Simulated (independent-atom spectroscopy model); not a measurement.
## X-ray reflectivity of IrO₂ / Ir / GaN

Calculated: specular X-ray reflectivity by Parratt recursion with Névot-Croce roughness and Henke factors; no beam divergence or background; θ is the grazing angle of incidence, not 2θ. Photon energy 8047.8 eV; layers from the top.

```csv
layer,density (g/cm³),thickness (nm),roughness of its top (nm)
IrO₂,10.84,11.3,0.42
Ir,22.08,15.6,0.28
GaN,6.15,substrate,0.67
```

```
θ (°)  log₁₀ R
 0.09    -0.01
 0.13    -0.02
 0.17    -0.03
 0.21    -0.04
 0.25    -0.05
 0.29    -0.06
 0.33    -0.08
 0.37    -0.11
 0.41    -0.16
 0.45    -0.29
 0.49    -0.77
 0.53    -0.77
 0.57    -0.44
 0.61    -0.63
 0.65    -1.33
 0.69    -1.49
 0.73    -1.99
 0.77    -1.77
 0.81    -2.02
 0.85    -2.02
 0.89    -1.64
 0.93    -1.72
 0.97    -2.31
 1.01    -3.58
 1.05    -3.09
 1.09    -3.82
 1.13    -2.77
 1.17    -2.36
 1.21    -2.41
 1.25    -2.80
 1.29    -2.96
 1.33    -2.80
 1.37    -2.97
 1.41    -3.60
 1.45    -3.65
 1.49    -3.40
 1.53    -3.54
 1.57    -3.44
 1.61    -3.13
 1.65    -3.07
 1.69    -3.31
 1.73    -3.92
 1.77    -5.04
 1.81    -5.62
 1.85    -5.03
 1.89    -3.99
 1.93    -3.63
 1.97    -3.59
 2.01    -3.76
 2.05    -4.01
```

The reflectivity stays below one half from 0.49° on. Away from its ends the grid shows 9 minima deeper than 0.02 in log₁₀ R, and log₁₀ R is -4.0 at 2.05°.
